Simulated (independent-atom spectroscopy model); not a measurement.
**X-ray reflectivity of SiO₂ / Si**

Simulated: specular X-ray reflectivity by Parratt recursion with Névot-Croce roughness and Henke factors; no beam divergence or background; θ is the grazing angle of incidence, not 2θ. Photon energy 10000 eV; layers from the top.

```csv
layer,density (g/cm³),thickness (nm),roughness of its top (nm)
SiO₂,1.93,3.37,0.32
Si,2.33,substrate,0.81
```

(θ (°), log₁₀ R): (0.100, -0.01), (0.150, -0.02), (0.200, -0.87), (0.250, -1.60), (0.300, -2.08), (0.350, -2.47), (0.400, -2.80), (0.450, -3.07), (0.500, -3.30), (0.550, -3.49), (0.600, -3.64), (0.650, -3.76), (0.700, -3.86), (0.750, -3.95), (0.800, -4.04), (0.850, -4.13), (0.900, -4.22), (0.950, -4.32), (1.000, -4.41), (1.050, -4.51), (1.100, -4.62), (1.150, -4.72), (1.200, -4.83), (1.250, -4.93), (1.300, -5.03), (1.350, -5.13), (1.400, -5.22), (1.450, -5.31), (1.500, -5.39), (1.550, -5.47), (1.600, -5.54), (1.650, -5.62), (1.700, -5.69), (1.750, -5.76), (1.800, -5.83), (1.850, -5.90), (1.900, -5.97), (1.950, -6.04), (2.000, -6.11), (2.050, -6.18)

The reflectivity stays below one half from 0.2° on. Away from its ends the grid shows no minima deeper than 0.02 in log₁₀ R, and log₁₀ R is -6.2 at 2.05°.
